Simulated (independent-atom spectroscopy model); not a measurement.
Calculated thin-foil intensities (RBEB ionisation, xraylib yields and rates) for an ideal detector. Only a fixed set of main lines is modelled (Kα, Kβ; from Sc Lℓ, Lη, Lα, Lβ1-4,6,15, Lγ1-3; from Gd Mα and Mβ, which are rough), and Siegbahn partners within 80 eV are merged at their weighted mean. Lines under 0.5 % are left out. Conditions: 200 keV beam, spectrum up to 10 keV.

Question: Which composition gives this spectrum?

```tsv
energy (keV)	relative intensity
0.678	4.1
0.693	1.1
0.776	46.2
0.791	13.2
0.866	2.6
2.010	100.0
2.136	4.4
6.925	55.6
7.649	7.5
```

In this model the signal per atom, relative to the largest, is 1.00 for the peak at 6.925, 0.899 for the peak at 2.010.

A. Co₂P₃
B. CoP₂
C. Co₂P
D. Co₃P

Answer: B. Assignments: 0.678 Co Lℓ, 0.693 Co Lη, 0.776 Co Lα1,2, 0.791 Co Lβ1, 0.866 Co Lβ3,4, 2.010 P Kα1,2, 2.136 P Kβ1,3, 6.925 Co Kα1,2, 7.649 Co Kβ1,3. Intensity over signal per atom gives Co 55.6/1.00 ≈ 56, P 100.0/0.899 ≈ 110, in the ratio 1 : 2.
